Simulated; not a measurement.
Screening note. A window passes light between its electronic edge and the onset of multiphonon absorption; heavy ions push the second out, at a cost in hardness.

The reference row is sapphire. The long-wave limit is put at 2 times the highest longitudinal optical frequency, where two-phonon absorption ends; thick plates already absorb at somewhat shorter wavelengths.

Computed with a plane-wave PAW program. gap: HSE06, on its own or a semilocal cell; ω_LO: LDA, linear response at the zone centre; ε∞: LDA, linear response, mean over directions (which differ by under 30 %); shear modulus: r²SCAN, elastic tensor, Hill average. Cells of the HSE06 gaps: the PBEsol cell for Zr3N4; its own cell for sapphire, 6H-GaN, 6H-AlN, 6H-BN.

Model phases, started by placing the elements on a structure type or from a typed cell, with no claim that they are known: 6H-GaN; 6H-AlN; 6H-BN. Runs started from generated or typed cells of the structure named: sapphire (for some of its values). Over 15 meV/atom above the lowest phase of their formula at hand: 6H-AlN (17 meV/atom, r²SCAN), 6H-BN (65 meV/atom above a layered phase, r²SCAN without a dispersion term, so only a rough guide). Spin–orbit coupling is left out unless named; it moves the gap of Zr3N4, 6H-GaN by under 0.05 eV.

Working rules: short edge = 1.2398 μm·eV/E_g; long limit = 10⁴/(2 ω_LO); octaves = log₂(long/short); Fresnel loss = ((n − 1)/(n + 1))², n = √ε∞.

```csv
crystal,E_g (eV),ω_LO (cm⁻¹),ε∞,shear modulus (GPa),short-wave edge (μm),long-wave limit (μm),octaves,loss per surface (%)
Zr3N4 (I-43d),1.68,620,13.2,–,…,…,…,…
"sapphire (α-Al2O3), reference",8.16,898,3.23,165,0.1519,5.568,5.2,8.1
6H-GaN,3.06,732,5.80,113,0.4052,6.831,4.1,17.1
6H-AlN,5.07,905,4.53,133,…,…,…,…
6H-BN,6.59,1297,4.58,404,…,…,…,…
```

### Question
What belongs in the gaps?

### Answer

- 6H-AlN: short-wave edge: 1.2398/5.07 = 0.2445 μm; long-wave limit: 10⁴/(2 × 905) = 5.525 μm; octaves: log₂(5.525/0.2445) = 4.5; loss per surface: 100 × ((√4.53 − 1)/(√4.53 + 1))² = 13.0 %.
- 6H-BN: short-wave edge: 1.2398/6.59 = 0.1881 μm; long-wave limit: 10⁴/(2 × 1297) = 3.855 μm; octaves: log₂(3.855/0.1881) = 4.4; loss per surface: 100 × ((√4.58 − 1)/(√4.58 + 1))² = 13.2 %.
- Zr3N4: short-wave edge: 1.2398/1.68 = 0.7380 μm; long-wave limit: 10⁴/(2 × 620) = 8.065 μm; octaves: log₂(8.065/0.7380) = 3.4; loss per surface: 100 × ((√13.2 − 1)/(√13.2 + 1))² = 32.3 %.

Ranking by long-wave limit, highest first: Zr3N4 (8.065 ± 0.24), 6H-GaN (6.831 ± 0.20), sapphire (5.568 ± 0.17) ≈ 6H-AlN (5.525 ± 0.17), 6H-BN (3.855 ± 0.12). The ± follows from allowances picked for this note (ω_LO 3 %), carried to first order and added in quadrature; ≈ joins neighbours closer than their two ± added in quadrature. 2 of the 4 others clearly beat the reference on this figure.

Stability in moist air and impurity bands are not computed, and an indirect edge absorbs weakly at first. ε∞ is the long-wavelength electronic value; dispersion raises indices towards the gap. HSE06 gaps come from coarse meshes and special points. Where several phases of a formula are at hand, those over 0.1 eV/atom above the lowest were not drawn (by r²SCAN where it compared them, else by the largest value; a layered or molecular lowest phase counts only with a dispersion term); other phases could lie lower still. Crystals of Pb, Bi, Tl or Hg, those whose gap spin–orbit coupling moves by over 0.3 eV, and those of Te, I or Sb with no such test at hand were not drawn. The rows are a sample and no shortlist: familiar crystals first, some related and some not, whatever their agreement with measurement; tables with many equal figures were not kept. Limits of the draw: gap over 1.2 eV, no hydrogen; for ε, a gap over 0.5 eV at its level, values under 300, no layered crystals; no unfamiliar magnets, and cubic perovskites only if shown or known to be stable. As a rule kept out of such tables: 4f compounds, open-shell compounds run without a Hubbard term, cells found unstable in the tests at hand, cells close to a higher symmetry, and runs set to a pressure or over 12 % in volume from the crystal's fullest run. A dash marks a value that is not given here.
